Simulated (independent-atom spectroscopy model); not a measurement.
## X-ray reflectivity of IrO₂ / Si

Model calculation of the specular X-ray reflectivity by Parratt recursion with Névot-Croce roughness and Henke factors; no beam divergence or background; θ is the grazing angle of incidence, not 2θ. Photon energy 6930.3 eV; layers from the top.

```
layer  density (g/cm³)  thickness (nm)  roughness of its top (nm)
 IrO₂            10.26            36.8                       0.15
   Si             2.33       substrate                       0.11
```

| θ (°) | log₁₀ R |
| --- | --- |
| 0.08 | -0.01 |
| 0.11 | -0.02 |
| 0.14 | -0.03 |
| 0.17 | -0.03 |
| 0.2 | -0.04 |
| 0.23 | -0.05 |
| 0.26 | -0.05 |
| 0.29 | -0.06 |
| 0.32 | -0.07 |
| 0.35 | -0.09 |
| 0.38 | -0.11 |
| 0.41 | -0.13 |
| 0.44 | -0.18 |
| 0.47 | -0.29 |
| 0.5 | -0.55 |
| 0.53 | -0.74 |
| 0.56 | -1.09 |
| 0.59 | -1.01 |
| 0.62 | -1.33 |
| 0.65 | -1.54 |
| 0.68 | -1.33 |
| 0.71 | -1.59 |
| 0.74 | -2.04 |
| 0.77 | -1.69 |
| 0.8 | -1.67 |
| 0.83 | -2.13 |
| 0.86 | -2.30 |
| 0.89 | -1.91 |
| 0.92 | -1.97 |
| 0.95 | -2.49 |
| 0.98 | -2.56 |
| 1.01 | -2.15 |
| 1.04 | -2.19 |
| 1.07 | -2.69 |
| 1.1 | -2.89 |
| 1.13 | -2.39 |
| 1.16 | -2.36 |
| 1.19 | -2.77 |
| 1.22 | -3.26 |
| 1.25 | -2.67 |
| 1.28 | -2.52 |
| 1.31 | -2.79 |
| 1.34 | -3.50 |
| 1.37 | -3.00 |
| 1.4 | -2.69 |
| 1.43 | -2.82 |
| 1.46 | -3.43 |
| 1.49 | -3.44 |
| 1.52 | -2.92 |
| 1.55 | -2.88 |
| 1.58 | -3.27 |
| 1.61 | -3.92 |
| 1.64 | -3.22 |
| 1.67 | -2.99 |
| 1.7 | -3.18 |
| 1.73 | -3.91 |
| 1.76 | -3.65 |
| 1.79 | -3.18 |
| 1.82 | -3.18 |
| 1.85 | -3.63 |

The reflectivity stays below one half from 0.5° on. Away from its ends the grid shows 11 minima deeper than 0.02 in log₁₀ R, and log₁₀ R is -3.6 at 1.85°.
